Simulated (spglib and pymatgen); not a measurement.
Input:

```yaml
crystal:
  lattice:
    - [0.00000, 3.45595, 3.45595]
    - [3.45595, 0.00000, 3.45595]
    - [3.45595, 3.45595, 0.00000]
  atoms:
    - { symbol: Rb, position: [0.00000, 0.00000, 0.00000] }
    - { symbol: Br, position: [0.50000, 0.50000, 0.50000] }
```

Problem. What is the symmetry of this crystal? Give space group, standard cell and sites.

Solution. Cubic, point group m-3m, Pearson symbol cF8, rock salt structure; the primitive cell holds 2 atoms. Sites, in one of the equivalent choices of origin:

Space group Fm-3m (No. 225); a = b = c = 6.912 Å, α = β = γ = 90.00°

```json
[
 {"atom": "Rb", "site": "4a", "symmetry": "m-3m", "x": "0.0000", "y": "0.0000", "z": "0.0000"},
 {"atom": "Br", "site": "4b", "symmetry": "m-3m", "x": "0.5000", "y": "0.5000", "z": "0.5000"}
]
```

Structure: Materials Project mp-22867, relaxed with DFT. Worked out with spglib and pymatgen to 0.01 Å.
